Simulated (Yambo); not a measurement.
Yambo input for a free-standing MoSe₂ monolayer (symmetry P-6m2, slab cell 16.3 Å high) under biaxial strain of -1.5 % in the plane (a = 3.219 Å, b = 3.219 Å, c = 16.300 Å, α = 90.00°, β = 90.00°, γ = 120.00°), on PBEsol (pw.x of Quantum ESPRESSO, ONCV potentials, scalar-relativistic) wavefunctions on a 24×24×1 mesh:

```
rim_cut
optics
chi
dipoles
kernel
RandQpts= 1000000
RandGvec= 2 Ry
CUTGeo= "slab z"
FFTGvecs= 30 Ry
Chimod= "HARTREE"
NGsBlkXd= 2 Ry
% QpntsRXd
 1 | 1 |
%
% BndsRnXd
 12 | 51 |
%
GrFnTpXd= "R"
% EnRngeXd
 0.0 | 20.0 | eV
%
% DmRngeXd
 0.2 | 0.2 | eV
%
CGrdSpXd= 50
ETStpsXd= 161
% LongDrXd
 1.0 | 0.0 | 0.0 |
%
```

First lines of the file o-*.alpha_q1_inv_rpa_dyson:

```
Polarizability  ( -<<X>> ) @ Q(1):   1.00000000     0.00000000     0.00000000    [q->0 direction]
#
# Polarizability units: length
#
# [ X ] Hartree size     :   57
# [GEN] GF Energies     : Perdew, Burke & Ernzerhof SOL(X)+Perdew, Burke & Ernzerhof SOL(C)
# [GEN] Green`s Function     : Retarded
#
# [GEN] Gauge     : Length
# [GEN] [r,Vnl] included     : yes
#
#    E[1] [eV]     Im(alpha)     Re(alpha)     Im(alpha_o)     Re(alpha_o)
#
     0.000000     -0.24485E-11     15.23302     0.78520E-17     15.83203
     0.125000     0.076727     15.25637     0.081317     15.85675
     0.250000     0.155621     15.32702     0.165009     15.93158
     0.375000     0.239041     15.44689     0.253661     16.05862
     0.500000     0.329756     15.61935     0.350330     16.24154
     0.625000     0.431255     15.84949     0.458887     16.48593
     0.750000     0.548216     16.14458     0.584561     16.79980
     0.875000     0.687272     16.51481     0.734832     17.19439
     1.000000     0.858391     16.97436     0.921031     17.68541
     1.125000     1.077499     17.54306     1.161440     18.29496
     1.250000     1.371929     18.24868     1.487751     19.05408
     1.375000     1.792722     19.12883     1.959754     20.00474
     1.500000     2.443810     20.22426     2.700335     21.19121
     1.625000     3.536609     21.51567     3.960429     22.58161
     1.750000     5.305544     22.69048     6.008596     23.78411
     1.875000     7.388542     23.34571     8.382399     24.32145
     2.000000     9.666742     24.01545     10.96054     24.80538
     2.125000     12.92651     24.48603     14.59171     24.88508
     2.250000     17.46416     23.26253     19.27732     22.75380
     2.375000     20.89281     19.15672     21.88682     17.78538
     2.500000     21.33428     14.38272     21.26755     13.13432
     2.625000     19.72264     10.88264     19.12059     10.20745
     2.750000     16.97956     9.560937     16.30330     9.509285
     2.875000     15.48677     10.58179     15.03526     10.88682
     3.000000     16.02589     11.96266     15.81888     12.40353
     3.125000     18.30364     12.40509     18.31212     12.81533
     3.250000     20.95584     10.68046     21.04909     10.92188
     3.375000     22.30728     7.536225     22.23982     7.585472
     3.500000     21.92173     4.104736     21.50712     4.268712
     3.625000     20.03796     1.973669     19.54715     2.510349
     3.750000     18.80577     1.262665     18.41863     2.060890
```
(The file goes on to the top of the energy range; α is in bohr.) Convergence of the RPA response with its 24×24×1 mesh was not tested.

Spin-orbit coupling is not included.

Geometry strained from the cell relaxed with PBEsol, atoms relaxed again.
